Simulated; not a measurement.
Na₂PdC₂ in space group P-3m1 (No. 164; Na on 2d, Pd on 1a, C on 2c) under volume change, plane-wave PAW PBEsol, shape and atoms relaxed at each volume.

| V (Å³/atom) | E − E(relaxed) (meV/atom) | P (GPa) |
|---|---|---|
| 16.299 | ? | ? |
| 16.837 | 7.5 | 2.37 |
| 17.374 | 1.8 | 1.09 |
| 17.911 | 0.0 | 0.00 |
| 18.449 | 1.6 | -0.91 |
| 18.986 | ? | ? |
| 19.523 | 12.8 | -2.36 |

Problem. Fill in the missing entries.

Solution. 
- 16.299, E − E(relaxed) (meV/atom): 17.9
- 16.299, P (GPa): 3.89
- 18.986, E − E(relaxed) (meV/atom): 6.0
- 18.986, P (GPa): -1.70

Problem. What does a third-order Birch–Murnaghan fit give for V₀, B₀ and B′?

Solution. V₀ = 17.91 Å³/atom, B₀ = 33.3 GPa, B′ = 4.5.

The workflow started from a Materials Project entry (that database holds measured and hypothetical structures alike); the Crystallography Open Database copy checked does not list it. Its standing as an ambient phase is unchecked. Symmetry was held in the PBEsol relaxation; whether a distortion lowers the energy is not shown. No spin polarisation was allowed.

Potentials: the later of the program's two PAW sets.
